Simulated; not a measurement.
SiO$_{2}$:
```yaml
crystal:
  lattice:
    - [-4.46976, 4.46976, 2.61603]
    - [4.46976, -4.46976, 2.61603]
    - [4.46976, 4.46976, -2.61603]
  atoms:
    - { symbol: Si, position: [0.17696, 0.17696, 0.35392] }
    - { symbol: Si, position: [0.82304, 0.82304, 0.64608] }
    - { symbol: Si, position: [0.17696, 0.82304, 0.00000] }
    - { symbol: Si, position: [0.82304, 0.17696, 0.00000] }
    - { symbol: O, position: [0.50000, 0.50000, 0.50000] }
    - { symbol: O, position: [0.50000, 0.00000, 0.00000] }
    - { symbol: O, position: [0.00000, 0.00000, 0.50000] }
    - { symbol: O, position: [0.00000, 0.50000, 0.00000] }
    - { symbol: O, position: [0.00000, 0.20885, 0.20885] }
    - { symbol: O, position: [0.00000, 0.79115, 0.79115] }
    - { symbol: O, position: [0.20885, 0.00000, 0.20885] }
    - { symbol: O, position: [0.79115, 0.00000, 0.79115] }
```

Cartesian axes are those of the cell as given.

Task: Give the high-frequency dielectric tensor and the Born effective charge tensors of the independent atoms from DFPT, r²SCAN in a plane-wave PAW code.

Result: 
ε∞:
```
1.97  0.00  0.00
0.00  1.97  0.00
0.00  0.00  1.97
```
Z* of atom 1 (Si), rows: field, columns: displacement, in e:
```
3.41  0.30  0.00
0.30  3.41  0.00
0.00  0.00  3.45
```
Z* of atom 5 (O), rows: field, columns: displacement, in e:
```
-1.38  -0.45  -0.75
-0.45  -1.38  -0.75
-0.72  -0.72  -2.45
```
Z* of atom 9 (O), rows: field, columns: displacement, in e:
```
-1.08   0.00   0.00
 0.00  -2.99   0.00
 0.00   0.00  -1.00
```

Static charges for comparison (Bader): Si1 +3.38, O5 -1.69, O9 -1.69 e. Born charges measure polarisation by displacement and can exceed these by far.

Space group I4/mmm. The workflow started from a Materials Project entry (that database holds measured and hypothetical structures alike); the Crystallography Open Database copy checked does not list it. It is not the phase usual at ambient conditions (space group No. 92, 152, 154). The cell was relaxed with r²SCAN under the symmetry of its start. At this level the phase is dynamically unstable (imaginary phonons).

Potentials: the earlier of the program's two PAW sets. The files were generated under PBE; for other functionals the program regenerates the frozen cores, and for LDA and PBEsol the local potential too.
